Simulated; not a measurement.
AcN (CsCl-type structure)

Method: PBE, scalar-relativistic; no spin polarisation; PAW, 600 eV, 10×10×10 k-mesh, Gaussian smearing of 0.05 eV; PAW files: the program's generated set soft_2.

```yaml
crystal:
  lattice:
    - [3.30146, 0.00000, 0.00000]
    - [0.00000, 3.30146, 0.00000]
    - [0.00000, 0.00000, 3.30146]
  atoms:
    - { symbol: Ac, position: [0.00000, 0.00000, 0.00000] }
    - { symbol: N, position: [0.50000, 0.50000, 0.50000] }
```

The start was a prototype's sites filled with these elements, not a measured cell.

At this volume the pressure is 0.00 GPa.

The cell has space group Pm-3m (read at 0.01 Å). In it the stress is 0.00, 0.00, 0.00, 0.00, 0.00, 0.00 GPa and the largest force component 0.000 eV/Å. Each change below starts from this cell, without further relaxation. Stress is in GPa, positive in compression, in the order xx, yy, zz, yz, xz, xy; energies are counted from the cell above and are free energies with the smearing's entropy, which match forces and stress in a metal.

Problem. What happens when atom 1 (Ac) is moved by 0.12 Å along x?

Solution. The energy changes by -21.8 meV per cell, and the force on it along the shift is 0.278 eV/Å (−F/u = -2.32 eV/Å²). Stress: 0.03, 0.36, 0.36, 0.00, 0.00, 0.00.
```tsv
atom	Fx (eV/Å)	Fy	Fz
Ac1	0.278	0.000	0.000
N2	-0.279	0.000	0.000
```

Problem. What happens when atom 1 (Ac) is moved by 0.20 Å along y?

Solution. The energy changes by -44.5 meV per cell, and the force on it along the shift is 0.275 eV/Å (−F/u = -1.37 eV/Å²). Stress: 0.84, 0.80, 0.84, 0.00, 0.00, 0.00.
```tsv
atom	Fx (eV/Å)	Fy	Fz
Ac1	0.000	0.275	0.000
N2	0.000	-0.275	0.000
```

Problem. What stress follows from an engineering strain of -1 % in xx, atoms carried along?

Solution. 3.49, -0.07, -0.07, 0.00, 0.00, 0.00 GPa; the energy changes by 3.9 meV per cell.
The change of the stress over the strain gives a clamped-atom stiffness of about 349 GPa for this component, a secant value that lies under the elastic constant in tension and over it in compression, by several per cent for each per cent of strain.
In a harmonic crystal the energy would rise by V(½Cε² − σ₀ε), with σ₀ the stress of the unstrained cell, = 3.9 meV, which matches.

Problem. What stress follows from an engineering strain of -2 % in yy, atoms carried along?

Solution. -0.14, 7.20, -0.14, 0.00, 0.00, 0.00 GPa; the energy changes by 15.8 meV per cell.
The change of the stress over the strain gives a clamped-atom stiffness of about 360 GPa for this component, a secant value that lies under the elastic constant in tension and over it in compression, by several per cent for each per cent of strain.
In a harmonic crystal the energy would rise by V(½Cε² − σ₀ε), with σ₀ the stress of the unstrained cell, = 16.2 meV, which matches.

Problem. All atoms and the cell are disturbed at random:
```
CELL_PARAMETERS angstrom
3.24320 0.03304 -0.01815
0.03304 3.32745 0.00845
-0.01815 0.00845 3.33038
ATOMIC_POSITIONS crystal
Ac 0.00813 0.99191 0.98660
N 0.49187 0.50809 0.51340
```
Give the energy change, the stress and the forces.

Solution. -6.2 meV per cell; stress 6.70, -2.44, -2.82, 0.26, -0.41, 0.64 GPa.
```
atom  Fx (eV/Å)      Fy      Fz
 Ac1      0.179  -0.142  -0.214
  N2     -0.179   0.142   0.214
```

Problem. All atoms and the cell are disturbed at random:
```
CELL_PARAMETERS angstrom
3.30736 0.01138 -0.00514
0.01138 3.30895 0.02558
-0.00514 0.02558 3.31358
ATOMIC_POSITIONS crystal
Ac 0.96318 0.99261 0.95982
N 0.53682 0.50739 0.54018
```
Give the energy change, the stress and the forces.

Solution. -101.9 meV per cell; stress 2.38, 2.54, 1.95, 0.55, 0.75, 0.33 GPa. The gap on the mesh goes from zero (metallic) to 0.58 eV.
```
atom  Fx (eV/Å)      Fy      Fz
 Ac1     -0.134  -0.057  -0.130
  N2      0.134   0.057   0.130
```

Spin–orbit coupling, which matters for such heavy elements, is left out. A displaced or strained copy of the relaxed cell lay 51.1 meV/atom lower, so the structure isn't a true minimum at this level.

Time and hardware: 7 timed runs behind this (PBE single point; inputs of 2 atoms) needed 3.2 to 26 s of wall time each (median 8.9 s), on 2 threads of Arm Neoverse V2. Launch command: `dft run input.yaml --threads 2 --pin off --max-ram 3072MiB --backend cpu --events-out ev --progress --plain --runs-dir out`. The hosts were shared, and the program was a development build.
